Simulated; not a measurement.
ZnSe (rock salt, Fm-3m) at seven volumes, DFT-PBE with PAW potentials, scaled uniformly. One row is withheld.

| V (Å³/atom) | P (GPa) |
|---|---|
| 17.592 | 8.25 |
| 18.172 | 5.02 |
| 18.752 | 2.30 |
| 19.332 | 0.00 |
| 19.912 | ? |
| 20.492 | -3.57 |
| 21.072 | -4.95 |

Question: Fit the shown pressures and predict the withheld one.

Answer: P = (3/2)B₀(x^(7/2) − x^(5/2))[1 + (3/4)(B′ − 4)(x − 1)] with x = (V₀/V)^(2/3). Least squares on the six rows gives V₀ = 19.333 Å³/atom, B₀ = 70.2 GPa, B′ = 4.65. At V = 19.912, x = 0.9805 and P = -1.93 GPa. The run itself gave -1.94 GPa.

This is a known high-pressure phase of the composition, computed here at zero pressure and temperature. The cell was relaxed with PBE under the symmetry of its start; whether a distortion lowers the energy is not shown.

Potentials: the later of the program's two PAW sets.
